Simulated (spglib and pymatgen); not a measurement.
Film: RbH, Fm-3m (No. 225), a = b = c = 6.0082 Å, α = β = γ = 90.00°.

Substrate: TiO2, P4₂/mnm (No. 136), a = b = 4.5998 Å, c = 2.9592 Å, α = β = γ = 90.00°; face (100).

Task: How well do low-index faces of RbH match TiO2 (100)? Give a small common cell within about 3 % in length and 1 % in angle.

Result: This is not unique; one that fits is lattice matching after Zur and McGill, cells up to 250 Å², about 3 % in length and 1 % in angle, strain as put on the film; geometry alone, chemistry at the interface ignored.

| film face | film meshes | substrate meshes | area (Å²) | side 1 (Å) | side 2 (Å) | angle (°) | strain 1 (%) | strain 2 (%) |
|---|---|---|---|---|---|---|---|---|
| (001) | 3 | 4 | 54.4 | 5.92 | 9.66 | 72.2 | -1.5 | +1.7 |
| (110) | 8 | 15 | 204.2 | 7.50 | 27.35 | 84.9 | +1.9 | -1.8 |
| (111) | 7 | 8 | 108.9 | 7.50 | 14.99 | 75.7 | +1.9 | -2.1 |
| (211) | none | – | – | – | – | – | – | – |

TiO2: Structure: Materials Project mp-2657, relaxed with DFT.

Structure: Materials Project mp-24721, relaxed with DFT. Analysis: spglib and pymatgen, 0.01 Å.
